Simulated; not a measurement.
With PBE (plane waves, PAW), CdGeO₃ in the trigonal phase (R-3; Cd on 6c, Ge on 6c, O on 18f) relaxes to a = 5.186 Å, c = 15.219 Å. Ge has 6 nearest neighbours from 1.92 Å (octahedral). Its formation energy from the elements is -1.40 eV/atom, with no fitted shifts.

It is gapped at this level: 1.41 eV (indirect). The electron mass is 0.17, 0.18, 0.18 mₑ (principal values). The hole mass is 1.4, 2.8, 3.5 mₑ (principal values).

The bulk modulus is 138 GPa.

The first step of the workflow began from a Materials Project structure, measured or hypothetical; the Crystallography Open Database copy checked does not list it. COD files the formula under space group No. 15, so this cell is another polymorph or a model. Its standing as an ambient phase is unchecked. The PBE relaxation kept the symmetry of its start; its stability against distortions is not shown here. The references are the lowest solids computed at this level, not always the standard phases (solids in place of the gases). Scalar-relativistic: spin–orbit coupling is off unless named, which matters more the heavier the elements.

Potentials: the later of the program's two PAW sets.
